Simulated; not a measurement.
Relaxed WN (space group P-6m2):

```yaml
crystal:
  lattice:
    - [5.65805, 0.00000, 0.00000]
    - [-1.41451, 2.45001, 0.00000]
    - [0.00000, 0.00000, 2.85511]
  atoms:
    - { symbol: N, position: [0.00000, 0.00000, 0.00000] }
    - { symbol: N, position: [0.50000, 0.00000, 0.00000] }
    - { symbol: W, position: [0.16667, 0.66667, 0.50000] }
    - { symbol: W, position: [0.66667, 0.66667, 0.50000] }
```

A phonon eigenvector at M = (0.5, 0.0, 0.0) is frozen into this cell: atom i moves by Q times the vector below, so Q is the largest atomic displacement, in Å. The cell is held. (q is in reciprocal vectors of the primitive cell; the cell shown is doubled to hold the pattern.)

```
atom       x       y      z
----  ------  ------  -----
N1    -0.105  -0.061  0.000
N2     0.105   0.061  0.000
W3     0.866   0.500  0.000
W4    -0.866  -0.500  0.000
```

Level of theory: LDA (plane waves to 420 eV, PAW, scalar-relativistic). k mesh 19×19×16 (Γ-centred), Fermi-Dirac smearing 0.05 eV. With partly filled bands, energies and forces of such displacements shift with the k mesh and the smearing. Spin-orbit coupling is left out, though W is heavy. The PAW data are the program's earlier set. WN is run without spin polarisation. WN was relaxed with its symmetry unable to fall.

```
Q (Å)   −dE/dQ from forces (eV/Å)
------  -------------------------
-0.100                      4.238
-0.083                      2.986
-0.067                      1.959
-0.050                      1.202
-0.033                      0.665
-0.017                      0.293
0.000                       0.000
0.017                      -0.293
0.033                      -0.665
0.050                      -1.202
0.067                      -1.959
0.083                      -2.986
0.100                      -4.238
```

Problem. What harmonic wavenumber does the curvature at Q = 0 give?

Solution. 111 cm⁻¹. E″ = 16.75 eV/Å², M = Σ mᵢ|uᵢ|² = 368.1 u, ν̃ = 521.5·√(|E″|/M).

(For displaced atoms, the force is minus the slope of the energy, and its curvature is a force constant, which sets phonon frequencies.)
